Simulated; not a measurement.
## Ir3W and its competing phases

The calculation used an electronic-structure code, DFT PBE, scalar-relativistic, plane waves, PAW. Settings: cutoff 420 eV, Γ-centred meshes spaced at most about 0.3 Å⁻¹, and about 0.25 Å⁻¹ or finer for metals (2π included), Gaussian smearing. No spin polarisation.

The zero of energy is the elements' standard structures at the same level; no fitted shifts are applied.

All energies are static (0 K, no zero-point motion). These runs have no spin–orbit coupling, which can matter for Ir and W.

The competitors are the elements and 2 reference phases of this chemical system (from databases or known types: Ir3W, IrW), relaxed at the same level; other known phases may be missing.

The candidate was reached from: random cell.

```yaml
crystal:
  lattice:
    - [-1.35128, 2.43393, 4.96616]
    - [1.35128, -2.43393, 4.96616]
    - [1.35128, 2.43393, -4.96616]
  atoms:
    - { symbol: Ir, position: [0.26880, 0.26880, 0.00000] }
    - { symbol: Ir, position: [0.73120, 0.73120, 0.00000] }
    - { symbol: Ir, position: [0.00000, 0.00000, 0.00000] }
    - { symbol: W, position: [0.50000, 0.00000, 0.50000] }
```

Task: Where does it stand against these competitors?

Result: Not the lowest form: another structure of the same formula lies lower. Its formation energy is 0.545 eV/atom. The lowest competing phase at this composition is this:

```tsv
phase	space group	source	share of atoms	ΔE_f (eV/atom)
Ir3W	P6_3/mmc (No. 194)	Materials Project	1.0000	-0.351
```

The candidate lies 0.90 eV/atom above this phase. The candidate matches no cell in the subsets of the Crystallography Open Database and the Materials Project at hand. A phase this far over the hull is unlikely to be made.
